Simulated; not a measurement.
Starting cell, TaS₂ (CdI2 type):

```xyz
3
Lattice="3.3664 0.0000 0.0000 -1.6832 2.9154 0.0000 0.0000 0.0000 5.9543" Properties=species:S:1:pos:R:3 pbc="T T T"
Ta     0.0000     0.0000     0.0000
S      0.0000     1.9436     1.5190
S      1.6832     0.9718     4.4353
```

In this cell atom 3 (S, nearest neighbour Ta at 2.467 Å; its periodic images, 3.4 Å or more away, move with it) is moved by s along Cartesian z, unit vector (0.000, 0.000, 1.000); all other atoms and the cell stay fixed.

These are r2SCAN+rVV10 (plane waves to 500 eV, PAW, scalar-relativistic) values and carry that method's errors. k mesh 13×13×7 (Γ-centred), Fermi-Dirac smearing 0.05 eV. Energies are smeared free energies. With partly filled bands, energies and forces of such displacements shift with the k mesh and the smearing. Spin-orbit coupling is left out, though Ta is heavy. TaS2 is run without spin polarisation. TaS2 was relaxed with its symmetry unable to fall. The zero of ΔE is the undisplaced structure. The last digit holds for this mesh only.

| s (Å) | ΔE (meV/cell) |
|---|---|
| -0.490 | 1322.6 |
| -0.392 | withheld |
| -0.294 | 538.8 |
| -0.196 | 252.8 |
| -0.098 | 66.2 |
| 0.000 | 0.0 |
| 0.098 | 72.7 |
| 0.196 | 299.3 |
| 0.294 | 691.0 |
| 0.392 | 1252.4 |
| 0.490 | 1973.8 |

Q: Fit a polynomial form (powers 2, 3, 4) to the given rows and predict ΔE at s = -0.392.

A: Least squares on the 10 given rows: ΔE = (7288)·s² + (2791)·s³ + (-1748)·s⁴, in meV/cell with s in Å; root-mean-square residual 3.53 meV/cell. At -0.392 the fit gives 910.5 meV/cell; the calculation gives 902.6 meV/cell, so the interpolation is off by 7.9 (+0.9 %). The quadratic term alone would give 1119.9 meV/cell.

(For displaced atoms, the force is minus the slope of the energy, and its curvature is a force constant, which sets phonon frequencies.)
